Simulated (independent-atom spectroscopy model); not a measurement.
# Simulated characterisation of TiPOs

Density 10.743 g/cm³ (from a DFT-relaxed cell); formula mass 269 g/mol; mass fractions Ti 17.8 %, P 11.5 %, Os 70.7 %.

**Photon attenuation.** Mixture-rule values, computed from tabulated elemental coefficients (Elam et al. 2002): photoabsorption, coherent and incoherent scattering.

| hν (keV) | μ/ρ (cm²/g) | half-value layer (mm) | photo (%) | coherent (%) | incoherent (%) |
| --- | --- | --- | --- | --- | --- |
| 2.17 | 2349 | 0.000275 | 99.7 | 0.3 | 0.0 |
| 2.19 | 2330 | 0.000277 | 99.6 | 0.4 | 0.0 |
| 10 | 98.21 | 0.00657 | 96.4 | 3.5 | 0.1 |
| 20 | 53.18 | 0.0121 | 96.9 | 3.0 | 0.2 |
| 30 | 18.35 | 0.0352 | 94.4 | 5.1 | 0.5 |
| 40 | 8.611 | 0.0749 | 91.6 | 7.2 | 1.2 |
| 59.54 | 3.065 | 0.210 | 85.6 | 10.8 | 3.6 |
| 204 | 0.5992 | 1.08 | 77.2 | 6.6 | 16.2 |
| 356 | 0.2025 | 3.19 | 52.7 | 6.9 | 40.4 |
| 661.7 | 0.09237 | 6.99 | 25.9 | 4.6 | 69.5 |

**Core-loss edges.** Calculated core-loss signals from Born partial cross sections, each subshell integrated from its own tabulated edge; fine structure, white lines and giant resonances are missing. The tabulated P 2p energy lies about 5 eV above that of elemental phosphorus, near the values of phosphates. Listed are K, p, d and f edges from 35 to 3200 eV; where a pair is split by more than 0.35 of the window only the lower edge is given, and overlap of windows is ignored.

Conditions: 80 keV beam, collection semi-angle 50 mrad, window 100 eV.

| edge (eV) | assignment | relative intensity | cross section (b) |
| --- | --- | --- | --- |
| 44 | Os O2,3 | 100.0 | 225000 |
| 51 | Os N6,7 | 47.8 | 108000 |
| 135 | P L2,3 | 52.7 | 119000 |
| 278 | Os N4,5 | 3.5 | 7890 |
| 454 | Ti L2,3 | 6.4 | 14500 |
| 471 | Os N3 | 0.89 | 2000 |
| 1960 | Os M5 | 0.21 | 464 |
| 2146 | P K | 0.052 | 117 |
| 2457 | Os M3 | 0.046 | 104 |

**Electron mean free paths.** Computed with TPP-2M (inelastic) and free-atom Dirac partial waves (elastic, transport); the effective attenuation length for overlayers is L = λ(1 − 0.738 ω) with albedo ω = λ/(λ + λ_tr). The TPP-2M gap parameter is set to 0, which shortens the paths if the solid is an insulator. Both formulas are extrapolated above 2 keV.

TPP-2M valence count per formula unit: 17; free-electron plasmon energy 23.7 eV.

```tsv
energy (eV)	inelastic λ (nm)	elastic (nm)	transport (nm)	albedo	attenuation length (nm)
200	0.580	0.255	1.05	0.355	0.428
700	1.25	0.539	2.73	0.315	0.961
1200	1.86	0.730	4.70	0.283	1.47
1400	2.09	0.798	5.56	0.273	1.67
2200	2.97	1.04	9.55	0.237	2.45
5000	5.75	1.75	28.4	0.168	5.03
8000	8.49	2.40	56.2	0.131	7.66
8540	8.96	2.50	61.7	0.127	8.12
```

**Electron-excited X-ray lines.** Line intensities are computed for a thin foil, without absorption or detector efficiency. Only a fixed set of main lines is modelled (Kα, Kβ; from Sc Lℓ, Lη, Lα, Lβ1-4,6,15, Lγ1-3; from Gd Mα and Mβ, which are rough), and Siegbahn partners within 80 eV are merged at their weighted mean. Lines under 0.5 % are left out.

Conditions: 200 keV beam, spectrum up to 10 keV.

```
energy (keV)  assignment  relative intensity
       0.395       Ti Lℓ                 5.7
       0.401       Ti Lη                 2.0
       0.452    Ti Lα1,2                14.0
       0.458      Ti Lβ1                 5.2
       0.529    Ti Lβ3,4                 1.9
       1.909    Os Mα1,2               100.0
       1.977       Os Mβ                30.5
       2.010     P Kα1,2                55.1
       2.136     P Kβ1,3                 2.4
       4.509    Ti Kα1,2                63.5
       4.932    Ti Kβ1,3                 8.3
       7.822       Os Lℓ                 3.0
       8.904    Os Lα1,2                62.1
       9.336       Os Lη                0.68
```
